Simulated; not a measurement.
Input file for the program:

Input:
```yaml
crystal:
  lattice:
    - [3.0951459903, 0.0, 0.0]
    - [-1.5475729951, 2.680475056, 0.0]
    - [0.0, 0.0, 36.0]
  periodic: [true, true, false]
  atoms:
    - { symbol: F, position: [0.0, 0.0, 0.4296405818] }
    - { symbol: Ti, position: [0.6666666667, 0.3333333333, 0.4665450678] }
    - { symbol: C, position: [0.0, 0.0, 0.5] }
    - { symbol: Ti, position: [0.3333333333, 0.6666666667, 0.5334549322] }
    - { symbol: F, position: [0.0, 0.0, 0.5703594182] }
kpoints:
  mp_grid: { grid: [24, 24, 1] }
basis: { xc_grid: 2 }
hamiltonian:
  xc: pbe
  pseudopotentials: { kind: paw }
scf:
  occupations: { method: gaussian, width: 0.05 }
relax:
  f_tol: 0.005
  max_steps: 150
output:
  eigenvalues: true
  stress: true
  write_potential: true
  volumetric_format: []
```

Output (shortened):

```
WARN output.stress: scf.convergence.dr2_threshold = 2.5e-8 eV (the default of a walk held to its f_tol) is looser than the 5e-10 eV advised for a printed …
Pseudopotential: F, paw, valence charge 7
Pseudopotential: Ti, paw, valence charge 12
Pseudopotential: C, paw, valence charge 4
Functional definition: PBE
Crystal: 5 atoms, lattice volume = 298.673 Å³
Basis set: ecut = 420 eV, 5797 PW (Γ), exchange–correlation on 48×48×486 points (8 copies of the dense FFT grid, shifted against one another)
Bands: 26, of which v1, the nominal top of the filled ones, is band 21 counted from 1 (20 counted from 0)
Symmetry: 12 space group operations
Space group: P-3m1 (ITA 164), of the structure as read, at distance tolerance 6.7e-5 Å
k-points: 61 of 576
SCF iter   1: F=—  HF=-6871.706893 eV  |F-HF|=—  |Δ(HF+E_count)|=         —  Δρ=3.01e-3  dr2=3.50e-2  ethr=1.77e-3  ⟨swp⟩=10.5  Hψ=9955  notcnv=0
preconditioner: auto → LDOS
SCF iter   2: F=—  HF=-6871.720676 eV  |F-HF|=—  |Δ(HF+E_count)|=   1.38e-2  Δρ=4.12e-3  dr2=8.97e-2  ethr=8.32e-5  ⟨swp⟩=3.5  Hψ=4640  notcnv=0  defer=35
SCF iter   3: F=—  HF=-6871.707709 eV  |F-HF|=—  |Δ(HF+E_count)|=   1.30e-2  Δρ=2.01e-3  dr2=1.81e-2  ethr=8.32e-5  ⟨swp⟩=2.4  Hψ=2917  notcnv=0  defer=35
SCF iter   4: F=—  HF=-6871.704581 eV  |F-HF|=—  |Δ(HF+E_count)|=   3.13e-3  Δρ=4.20e-4  dr2=8.45e-4  ethr=4.31e-5  ⟨swp⟩=2.7  Hψ=3089  notcnv=0  defer=35
SCF iter   5: F=—  HF=-6871.704553 eV  |F-HF|=—  |Δ(HF+E_count)|=   2.74e-5  Δρ=6.58e-5  dr2=7.64e-6  ethr=2.01e-6  ⟨swp⟩=3.1  Hψ=3315  notcnv=0  defer=35
SCF iter   6: F=—  HF=-6871.704546 eV  |F-HF|=—  |Δ(HF+E_count)|=   7.27e-6  Δρ=2.77e-5  dr2=1.05e-6  ethr=1.82e-8  ⟨swp⟩=3.3  Hψ=3521  notcnv=0  defer=35
SCF iter   7: F=-6871.704547 eV  HF=-6871.704547 eV  |F-HF|=2.25e-7  |Δ(HF+E_count)|=   8.62e-7  Δρ=1.72e-5  dr2=4.57e-7  ethr=1.49e-9  ⟨swp⟩=22.8  Hψ=18708  notcnv=0
SCF 1 converged in 7 iterations: F = -6871.704547 eV  dr2 = 4.57e-7
relax step   1: F+E_penalty+E_count = -6871.70454684 eV  Δ(F+E_penalty+E_count) = +0.000e0 eV  max|allowed force component| = 3.190e-1 eV/Å  Δτ_max = 0.0000 Å  (7 SCF iters, dr2 threshold 6.25e-7 eV, accepted)
Crystal: 5 atoms, lattice volume = 298.673 Å³
iter 1 solved again at ethr=7.79e-5 eV; its pass at ethr=3.10e-3 eV (dr2=3.27e-2 eV) is discarded
SCF iter   1: F=—  HF=-6871.724530 eV  |F-HF|=—  |Δ(HF+E_count)|=         —  Δρ=3.33e-3  dr2=3.20e-2  ethr=7.79e-5  ⟨swp⟩=2.6  Hψ=6806  notcnv=0  defer=36
preconditioner: auto → LDOS
SCF iter   2: F=—  HF=-6871.743177 eV  |F-HF|=—  |Δ(HF+E_count)|=   1.86e-2  Δρ=5.09e-3  dr2=1.26e-1  ethr=7.62e-5  ⟨swp⟩=3.5  Hψ=3570  notcnv=0  defer=36  recentre
SCF iter   3: F=—  HF=-6871.719494 eV  |F-HF|=—  |Δ(HF+E_count)|=   2.37e-2  Δρ=1.27e-3  dr2=5.20e-3  ethr=7.62e-5  ⟨swp⟩=3.0  Hψ=3691  notcnv=0  defer=35
SCF iter   4: F=—  HF=-6871.719039 eV  |F-HF|=—  |Δ(HF+E_count)|=   4.56e-4  Δρ=1.91e-4  dr2=4.65e-5  ethr=1.24e-5  ⟨swp⟩=2.7  Hψ=2845  notcnv=0  defer=35
iter 5 did not close the SCF: its close was put off until two iterations running show no level that it waits for move by more than its bar …
SCF iter   5: F=-6871.719053 eV  HF=-6871.719050 eV  |F-HF|=3.47e-6  |Δ(HF+E_count)|=   1.07e-5  Δρ=6.15e-5  dr2=4.52e-6  ethr=1.51e-8  ⟨swp⟩=26.2  Hψ=23045  notcnv=0
SCF iter   6: F=-6871.719054 eV  HF=-6871.719055 eV  |F-HF|=1.11e-6  |Δ(HF+E_count)|=   5.04e-6  Δρ=2.90e-5  dr2=1.76e-6  ethr=1.08e-8  ⟨swp⟩=14.6  Hψ=16876  notcnv=0
SCF 2 converged in 6 iterations: F = -6871.719054 eV  dr2 = 1.76e-6
relax step   2: F+E_penalty+E_count = -6871.71905350 eV  Δ(F+E_penalty+E_count) = -1.451e-2 eV  max|allowed force component| = 1.280e-1 eV/Å  Δτ_max = 0.0521 Å  (6 SCF iters, dr2 threshold 6.36e-6 eV, accepted)
Crystal: 5 atoms, lattice volume = 298.673 Å³
SCF iter   1: F=—  HF=-6871.721635 eV  |F-HF|=—  |Δ(HF+E_count)|=         —  Δρ=8.70e-4  dr2=2.29e-3  ethr=5.05e-5  ⟨swp⟩=2.0  Hψ=3501  notcnv=0  defer=37
preconditioner: auto → LDOS
SCF iter   2: F=—  HF=-6871.722287 eV  |F-HF|=—  |Δ(HF+E_count)|=   6.52e-4  Δρ=1.15e-3  dr2=6.11e-3  ethr=5.46e-6  ⟨swp⟩=3.8  Hψ=3668  notcnv=0  defer=36  recentre
SCF iter   3: F=—  HF=-6871.721191 eV  |F-HF|=—  |Δ(HF+E_count)|=   1.10e-3  Δρ=3.09e-4  dr2=3.24e-4  ethr=5.46e-6  ⟨swp⟩=2.5  Hψ=2279  notcnv=0  defer=36
SCF iter   4: F=—  HF=-6871.721178 eV  |F-HF|=—  |Δ(HF+E_count)|=   1.33e-5  Δρ=3.47e-5  dr2=1.74e-6  ethr=7.71e-7  ⟨swp⟩=3.2  Hψ=2981  notcnv=0  defer=36
SCF iter   5: F=-6871.721180 eV  HF=-6871.721180 eV  |F-HF|=3.59e-7  |Δ(HF+E_count)|=   2.21e-6  Δρ=1.05e-5  dr2=2.40e-7  ethr=2.44e-9  ⟨swp⟩=22.8  Hψ=19467  notcnv=0
SCF 3 converged in 5 iterations: F = -6871.721180 eV  dr2 = 2.40e-7
  Residual-converged pass: ⟨swp⟩=1.0  Hψ=1832  notcnv=0  max |occ|·‖R‖ = 7.1e-9 eV (tolerance 1.0e-8 eV)  dr2=2.40e-7  dr2_onsite=1.49e-8  max |Δocc| = 3.8e-10
relax step   3: F+E_penalty+E_count = -6871.72118044 eV  Δ(F+E_penalty+E_count) = -2.127e-3 eV  max|allowed force component| = 2.313e-3 eV/Å  Δτ_max = 0.0133 Å  (5 SCF iters, dr2 threshold 1.02e-6 eV, accepted)
Crystal: 5 atoms, lattice volume = 298.673 Å³
iter 1 solved again at ethr=5.81e-10 eV; its pass at ethr=3.10e-3 eV (dr2=2.44e-7 eV) is discarded
SCF iter   1: F=—  HF=-6871.721291 eV  |F-HF|=—  |Δ(HF+E_count)|=         —  Δρ=1.07e-5  dr2=2.43e-7  ethr=5.81e-10  ⟨swp⟩=1.0  Hψ=4636  notcnv=0
preconditioner: auto → LDOS
SCF iter   2: F=—  HF=-6871.721181 eV  |F-HF|=—  |Δ(HF+E_count)|=   1.10e-4  Δρ=1.27e-5  dr2=5.06e-7  ethr=5.79e-10  ⟨swp⟩=3.0  Hψ=2994  notcnv=0
SCF iter   3: F=—  HF=-6871.721181 eV  |F-HF|=—  |Δ(HF+E_count)|=   3.93e-8  Δρ=3.15e-6  dr2=5.09e-8  ethr=5.79e-10  ⟨swp⟩=3.2  Hψ=2991  notcnv=0
SCF iter   4: F=-6871.721181 eV  HF=-6871.721181 eV  |F-HF|=1.37e-8  |Δ(HF+E_count)|=   1.53e-8  Δρ=1.47e-6  dr2=4.10e-9  ethr=5.95e-11  ⟨swp⟩=14.5  Hψ=14894  notcnv=0
SCF 4 converged in 4 iterations: F = -6871.721181 eV  dr2 = 4.10e-9
relax step   4: F+E_penalty+E_count = -6871.72118056 eV  Δ(F+E_penalty+E_count) = -1.154e-7 eV  max|allowed force component| = 2.238e-3 eV/Å  Δτ_max = 0.0000 Å  (4 SCF iters, accepted)
WARN: The output density's exchange-correlation potential varies sharply where the density is thin …
the relaxation is at rest under the 12 symmetry operations that the run kept from its start: a minimum is not shown …
SCF converged after 4 iterations
Stability not checked: this state was not tested for a lower state beside it, because too few of the mixer's solves of this state at the end of the SCF gave a …
Free energy (F): -6871.721181 eV
Harris-Foulkes:  -6871.721181 eV  (|F-HF|=1.37e-8)
Internal energy: -6871.719285 eV  (E = F + TS)
E sigma→0 (E₀):  -6871.720233 eV
Entropy (-TS):   -0.001895 eV (-0.379 meV/atom)
Fermi energy:    -5.090806 eV
--- Per-component energies (eV) ---
  E_band       = -1077.206341
  E_kinetic    = 1044.152357
  E_local      = -137263.856328  (includes V_loc(G=0)·N_el)
  E_nonlocal   = 186.777805
  E_hartree    = 67970.968048
  E_xc         = -403.548116
  E_vxc        = -509.306081  (∫ρ·V_xc dr)
  E_paw        = -2592.980770  (= ΣΔE_a)
  E_vpaw       = -476.911190  (= ΣTr[D̂ρ^β])
  E_aug_tail   = 0.004476  (compensation charges beyond the density's cutoff)
  E_ewald      = 64186.763242
  E_smearing   = -0.001895  (= −TS)
  E_closure    = 0.000000  (closes the sum)
  Σ components = -6871.721181   (vs F -6871.721181, Δ=0.00e0)
  [band-id]    e_kinetic+e_local+e_nonlocal+2·e_hartree+e_vxc+e_vpaw+e_augmentation_tail = -1077.202865   (vs E_band -1077.206341, Δ=3.48e-3)
--- Forces (eV/Å), atoms counted from 1 ---
  atom   1  F      0.00000000     0.00000000     0.00107099
  atom   2  Ti     0.00000000     0.00000000    -0.00223835
  atom   3  C      0.00000000     0.00000000     0.00000000
  atom   4  Ti     0.00000000     0.00000000     0.00223835
  atom   5  F      0.00000000     0.00000000    -0.00107099
  max |Σ_I F_I| component: 4.63e-17 eV/Å
--- 2D stress c σ (N/m, compression-positive) ---
       -9.572601       0.000000       0.000000
        0.000000      -9.572601       0.000000
        0.000000       0.000000       0.000000
  P = ½ c Tr σ = -9.5726 N/m
--- Band table (eV; the first three rows and the last of 61) ---
  k-point 0: bands = ["-62.9890", "-62.9353", "-39.5390", "-39.2361", "-39.0254", "-39.0254", "-38.9867", "-38.9867", "-29.9177", "-29.9026", "-16.9776", "-12.5578", "-11.2089", "-11.1181", "-11.1181", "-11.1113", "-11.1113", "-8.4474", "-8.0719", "-8.0719", …
  k-point 1: bands = ["-62.9881", "-62.9347", "-39.5367", "-39.2369", "-39.0308", "-39.0274", "-38.9926", "-38.9873", "-29.9143", "-29.8998", "-16.9584", "-12.5397", "-11.2418", "-11.1439", "-11.1218", "-11.1118", "-11.1029", "-8.4346", "-8.1226", "-8.0761", …
  k-point 2: bands = ["-62.9854", "-62.9333", "-39.5300", "-39.2394", "-39.0462", "-39.0331", "-39.0093", "-38.9892", "-29.9045", "-29.8914", "-16.9018", "-12.4875", "-11.3218", "-11.2171", "-11.1310", "-11.1153", "-11.0946", "-8.4047", "-8.2586", "-8.0877", …
  k-point 60: bands = ["-62.9148", "-62.9148", "-39.3589", "-39.3589", "-39.3387", "-39.2168", "-39.1529", "-39.1529", "-29.7180", "-29.7168", "-15.5387", "-12.1043", "-12.1043", "-11.7806", "-11.7806", "-11.6763", "-11.1889", "-9.5238", "-9.5238", "-7.5787", …
--- Relaxed structure (4 steps of the walk, 4 accepted, 0 SCFs on fresh bases) ---
  F+E_penalty+E_count = -6871.72118056 eV   max|allowed force component| = 2.238e-3 eV/Å
  cell:  # Å, volume = 298.6726 Å³
    - [3.0951459902876772, -2.8867475502024834e-11, 0.0]
    - [-1.5475729951188386, 2.680475056025106, 0.0]
    - [0.0, 0.0, 36.0]
  atoms:
    - { symbol: F, position: [0.0, 0.0, 0.43071737507098656] }
    - { symbol: Ti, position: [0.6666666666666667, 0.3333333333333333, 0.46725743495407024] }
    - { symbol: C, position: [0.0, 0.0, 0.4999999999999999] }
    - { symbol: Ti, position: [0.3333333333333333, 0.6666666666666669, 0.5327425650459294] }
    - { symbol: F, position: [0.0, 0.0, 0.5692826249290133] }
```

Cost: roughly 2.7 core-minutes on shared cores.

This run is a variant of the relaxed cell: strain +4 % along x, +4 % along y, atoms relaxed.

The layer is a hypothetical Ti₂CF₂ MXene with fluorine on the hcp sites, in line with carbon along the normal. The usual termination has fluorine in the hollows in line with the titanium of the far side, which this run doesn't test. The run has no spin polarisation, so magnetic order was not tried. Whether the layer exists free-standing was not checked. The strained cell keeps its size and symmetry.

Potentials: the later of the program's two PAW sets.

The program is a plane-wave DFT code.
